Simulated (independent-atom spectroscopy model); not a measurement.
## Ion backscattering of Mn₅SnO₈

Material: Mn₅SnO₈, density 4.996 g/cm³ (from a DFT-relaxed cell). Simulated ion backscattering from a thin film (Rutherford cross sections with L'Ecuyer screening, mean atomic weights, no energy loss or resonances); ideal resolution, and atoms about as light as the ion give no peak.

Input settings:

```yaml
task: "rbs"
elements: ["Mn", "Sn", "O"]
counts: [5, 1, 8]
density: 4.996   # g/cm^3
ion: "H"
ion_energy: 0.1   # MeV
scattering_angle: 170   # deg
```

Conditions: 0.1 MeV ¹H ions, scattering angle 170°.

| energy (keV) | assignment | relative intensity | kinematic factor | cross section (b/sr) |
| --- | --- | --- | --- | --- |
| 77.9 | O | 16.7 | 0.7786 | 8.29 |
| 93.0 | Mn | 100.0 | 0.9298 | 79.2 |
| 96.7 | Sn | 75.5 | 0.9669 | 299 |

Q: How do the shares of the listed intensity compare with the atomic fractions?

A: Mn: 52.0 % of the intensity, 35.7 % of the atoms; Sn: 39.3 % of the intensity, 7.1 % of the atoms; O: 8.7 % of the intensity, 57.1 % of the atoms. The Rutherford cross section grows roughly as Z².
